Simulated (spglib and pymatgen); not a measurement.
## PbS in Cmcm

Space group Cmcm (No. 63); a = 4.1599 Å, b = 11.9826 Å, c = 4.2793 Å, α = β = γ = 90.00°

```json
[
 {"atom": "Pb", "site": "4c", "symmetry": "m2m", "x": "0.0000", "y": "0.1306", "z": "0.7500"},
 {"atom": "S", "site": "4c", "symmetry": "m2m", "x": "0.0000", "y": "0.6452", "z": "0.2500"}
]
```

Problem. List all atoms of the conventional cell.

Solution. 8 atoms, in fractional coordinates:

```
atom       x       y       z
----  ------  ------  ------
Pb    0.0000  0.1306  0.7500
Pb    0.0000  0.8694  0.2500
Pb    0.5000  0.3694  0.2500
Pb    0.5000  0.6306  0.7500
S     0.0000  0.3548  0.7500
S     0.0000  0.6452  0.2500
S     0.5000  0.1452  0.2500
S     0.5000  0.8548  0.7500
```

Structure: Materials Project mp-1018115, relaxed with DFT. (spglib and pymatgen; tolerance 0.01 Å.)
